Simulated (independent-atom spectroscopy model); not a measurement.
Simulated ion backscattering from a thin film (Rutherford cross sections with L'Ecuyer screening, mean atomic weights, no energy loss or resonances); ideal resolution, and atoms about as light as the ion give no peak. Conditions: 0.2 MeV ¹H ions, scattering angle 170°.

Problem. Which composition gives this spectrum?

| energy (keV) | relative intensity |
| --- | --- |
| 193.4 | 85.4 |
| 195.9 | 100.0 |

In this model the signal per atom, relative to the largest, is 0.427 for the peak at 193.4, 1.00 for the peak at 195.9.

A. SnPt
B. Sn₂Pt
C. SnPt₃
D. Sn₄Pt

Solution. B. Assignments: 193.4 Sn, 195.9 Pt. Intensity over signal per atom gives Sn 85.4/0.427 ≈ 200, Pt 100.0/1.00 ≈ 100, in the ratio 2 : 1.
